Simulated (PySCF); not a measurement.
A molecule has these computed properties:

| Quantity | Result |
|---|---|
| mean static polarisability (ωB97X/def2-TZVP, PySCF; gas phase, geometry B3LYP-D3(BJ)/def2-SVP) | 110 bohr³ |
| orbital gap (PBE/def2-TZVP, PySCF; gas phase, geometry B3LYP-D3(BJ)/def2-SVP) | 2.91 eV |
| mean static polarisability (PBE/def2-TZVP, PySCF; gas phase, geometry B3LYP-D3(BJ)/def2-SVP) | 117 bohr³ |
| highest occupied level (PBE/def2-TZVP, PySCF; gas phase, geometry B3LYP-D3(BJ)/def2-SVP) | -7.53 eV |
| dipole moment (PBE/def2-TZVP, PySCF; gas phase, geometry B3LYP-D3(BJ)/def2-SVP) | 1.21 D |
| orbital gap (ωB97X/def2-TZVP, PySCF; gas phase, geometry B3LYP-D3(BJ)/def2-SVP) | 9.26 eV |
| highest occupied level (ωB97X/def2-TZVP, PySCF; gas phase, geometry B3LYP-D3(BJ)/def2-SVP) | -11.26 eV |
| dipole moment (ωB97X/def2-TZVP, PySCF; gas phase, geometry B3LYP-D3(BJ)/def2-SVP) | 1.52 D |

Task: To which candidate do these values belong?
A. C3H7ClOSi (SMILES C=C(Cl)[Si@@H](C)O)
B. CH6AlClO (SMILES CO.[AlH2][Cl])
C. C2H7FSi3 (SMILES F[SiH2][Si@H]1C=C[SiH2]1)
D. CH3Cl4Nb (SMILES [CH3][Nb]([Cl])([Cl])([Cl])[Cl])

Result: D, CH3Cl4Nb (SMILES [CH3][Nb]([Cl])([Cl])([Cl])[Cl]). The others differ: C2H7FSi3 (SMILES F[SiH2][Si@H]1C=C[SiH2]1) has orbital gap 4.35 eV (PBE/def2-TZVP, PySCF; gas phase, geometry PBE0-D3(BJ)/def2-SVP) and highest occupied level -6.48 eV (PBE/def2-TZVP, PySCF; gas phase, geometry PBE0-D3(BJ)/def2-SVP); C3H7ClOSi (SMILES C=C(Cl)[Si@@H](C)O) has orbital gap 4.75 eV (PBE/def2-TZVP, PySCF; gas phase, geometry TPSSh-D3(BJ)/def2-SVP) and orbital gap 11.37 eV (ωB97X/def2-TZVP, PySCF; gas phase, geometry TPSSh-D3(BJ)/def2-SVP); CH6AlClO (SMILES CO.[AlH2][Cl]) has dipole moment 5.69 D (PBE/def2-TZVP, PySCF; gas phase, geometry PBE0-D3(BJ)/def2-SVP) and mean static polarisability 59.7 bohr³ (PBE/def2-TZVP, PySCF; gas phase, geometry PBE0-D3(BJ)/def2-SVP).
